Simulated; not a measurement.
Given:

GaAs:
Space group F-43m (No. 216); a = b = c = 5.659 Å, α = β = γ = 90.00°

```csv
atom,site,symmetry,x,y,z
Ga,4a,-43m,0.0000,0.0000,0.0000
As,4c,-43m,0.2500,0.2500,0.2500
```
(The calculation used a cell of 2 atoms; values per cell refer to that cell.)

This is the PBEsol-relaxed structure.

All from the unnamed program at the PBEsol level (PAW), unless another level is named. Predict the Born charges (a third of the trace).

Ga +2.12, As -2.12 e.

Give the electronic dielectric constant ε∞ (DFPT).

14.3.

The PBEsol relaxation kept the symmetry of its start. Scalar-relativistic: spin–orbit coupling is off unless named, which matters more the heavier the elements.

Potentials: the later of the program's two PAW sets.
